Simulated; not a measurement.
Clean, relaxed (110) surface of ScAl, space group Pm-3m (No. 221) (top face towards +c; atoms held fixed, by place in the list: 1, 2, 3, 4):

```xyz
8
Lattice="3.3791 0.0000 0.0000 0.0000 4.7788 0.0000 0.0000 0.0000 24.1682" Properties=species:S:1:pos:R:3 pbc="T T T"
Sc    1.6895    0.0000    8.5000
Al    0.0000    2.3894    8.5000
Sc    1.6895    2.3894   10.8894
Al    0.0000    0.0000   10.8894
Sc    1.6895    0.0000   13.2286
Al    0.0000    2.3894   13.3856
Sc    1.6895    2.3894   15.7953
Al    0.0000    0.0000   15.6357
```

Method: DFT PBE, scalar-relativistic, plane waves, PAW. Plane waves to 420 eV, a k mesh through Γ of 9×6×1 on the computed 8-atom cell and Gaussian smearing (0.10 eV); no spin polarisation. A dipole correction removes the field between periodic images along c.

Zn (atom) is adsorbed on the top face, one adsorbate per 16.1 Å², and relaxed from 3 starting sites (fractions of a and b). E_ads counts from the clean slab and the free adsorbate (spin-polarised where it has unpaired electrons); negative means bound. Heights count from the highest slab atom after relaxation. Δφ is the top face's. Δp counts per cell along +c. Bonded neighbours lie within 1.25 times the sum of covalent radii (1.35 for H) and, on that scale, within 12 % of the closest. With the adsorbate the cell is lengthened along c to keep the vacuum.

| start | ends at | E_ads (eV) | height (Å) | shortest contact | Δφ (eV) | Δp (e·Å) |
| --- | --- | --- | --- | --- | --- | --- |
| top (Sc) at (0.50, 0.50) | (0.50, 0.50), 1 bonded neighbour (Sc) | -0.50 | 2.82 | Zn–Sc 2.82 Å | -0.27 | +0.024 |
| hollow (Al-Sc-Al) at (0.50, 0.83) | (0.50, 0.01), 4 bonded neighbours (Al and Sc) | -0.84 | 1.85 | Zn–Al 2.66 Å | +0.38 | -0.030 |
| bridge (Al-Sc) at (0.25, 0.75) | (0.00, 0.66), 2 bonded neighbours (Sc) | -0.94 | 2.11 | Zn–Sc 2.80 Å | +0.07 | -0.007 |

Among the sites tried, the lowest end comes from the bridge (Al-Sc) at (0.25, 0.75) start; other sites may lie lower.

Each end is the local minimum or symmetric point that its start leads to. The slab is only 7.2 Å thick, so the energies aren't converged with thickness.

Wall time of the runs, where recorded: PBE cell relaxation (2 atoms), 4.8 s on 2 threads; PBE single point, 16 s on one thread; PBE relaxation (4 runs, 8 to 9 atoms), 96 s to 8.5 min each on one thread. They ran on various AMD EPYC, Arm Neoverse and Intel Xeon processors (where recorded). Launch command of the longest: `dft run input.yaml --threads 1 --pin off --max-ram 2560MiB --backend cpu --events-out ev --progress --plain --runs-dir out`. The times give a sense of scale, and aren't a controlled comparison. Some hosts were shared, so the times are rough. The program was a development build.
